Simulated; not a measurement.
AlCuGeSe₄:
Space group I-4 (No. 82); a = 5.5627 Å, b = 5.5627 Å, c = 10.6923 Å, α = 90.00°, β = 90.00°, γ = 90.00°

```
atom  site  symmetry       x       y       z
----  ----  --------  ------  ------  ------
Al      2c      -4..  0.0000  0.5000  0.2500
Cu      2a      -4..  0.0000  0.0000  0.0000
Ge      2b      -4..  0.0000  0.0000  0.5000
Se      8g         1  0.2538  0.2338  0.3684
```
(The calculation used a cell of 7 atoms; values per cell refer to that cell.)

Relaxed at zero pressure with HSE06 (plane waves, PAW).

**Question.** The volume is lowered by 6 % and shape and atoms relax at that volume. What pressure results, and how do the axes share the change?

**Answer.** 2.9 GPa; a -2.1 %, b -2.1 %, c -1.8 %; the energy rises by 12 meV/atom.

**Question.** The gap sampled on the k-mesh is 2.195 eV before. And after?

**Answer.** 2.195 eV: practically unchanged on this mesh. The 5×5×5 mesh misses the zone-boundary point X, where the conduction band minimum lies before compression, so the true gap may change differently.

**Question.** Give the new structure.

**Answer.** 
Space group I-4 (No. 82); a = 5.444 Å, b = 5.444 Å, c = 10.496 Å, α = 90.00°, β = 90.00°, γ = 90.00°

| atom | site | symmetry | x | y | z |
|---|---|---|---|---|---|
| Al | 2c | -4.. | 0.0000 | 0.5000 | 0.2500 |
| Cu | 2a | -4.. | 0.0000 | 0.0000 | 0.0000 |
| Ge | 2b | -4.. | 0.0000 | 0.0000 | 0.5000 |
| Se | 8g | 1 | 0.2619 | 0.2285 | 0.3657 |

The phase is kept; no other phase was compared at this pressure.

The first step of the workflow began from a Materials Project structure, measured or hypothetical; the Crystallography Open Database copy checked does not list it. Its standing as an ambient phase is unchecked. Symmetry was held in the HSE06 relaxation; its stability against distortions is not shown here. The run is not spin-polarised. Spin–orbit coupling is left out wherever it is not named.

Potentials: the later of the program's two PAW sets.
